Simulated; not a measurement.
PRu:
```cif
data_P4Ru4
_chemical_formula_sum 'P4 Ru4'
_space_group_name_H-M_alt 'Pnma'
_space_group_IT_number 62
_space_group_name_Hall '-P 2ac 2n'
_cell_length_a 5.48824
_cell_length_b 3.11936
_cell_length_c 6.14443
_cell_angle_alpha 90.000
_cell_angle_beta 90.000
_cell_angle_gamma 90.000
loop_
_atom_site_label
_atom_site_type_symbol
_atom_site_symmetry_multiplicity
_atom_site_Wyckoff_symbol
_atom_site_fract_x
_atom_site_fract_y
_atom_site_fract_z
_atom_site_occupancy
P1 P 4 c 0.18996 0.25000 0.43650 1
Ru1 Ru 4 c 0.00393 0.75000 0.20525 1
```

Relaxed at zero pressure with PBEsol in a plane-wave PAW code.

### Question
The volume is raised by 3 % and shape and atoms relax at that volume. What pressure results, and how do the axes share the change?

### Answer
-6.2 GPa; a 0.8 %, b 1.5 %, c 0.7 %; the energy rises by 8 meV/atom.

### Question
Give the new structure.

### Answer

Space group Pnma (No. 62); a = 5.5331 Å, b = 3.1663 Å, c = 6.1844 Å, α = β = γ = 90.00°

| atom | site | symmetry | x | y | z |
|---|---|---|---|---|---|
| P | 4c | .m. | 0.1911 | 0.2500 | 0.4349 |
| Ru | 4c | .m. | 0.0091 | 0.7500 | 0.2062 |

The phase is kept; no other phase was compared at this pressure.

The workflow started from a Materials Project entry (that database holds measured and hypothetical structures alike); the Crystallography Open Database copy checked does not list it. Whether it is the stable phase at ambient conditions was not checked. The PBEsol relaxation kept the symmetry of its start; its stability against distortions is not shown here. The run is not spin-polarised.

Potentials: the later of the program's two PAW sets.
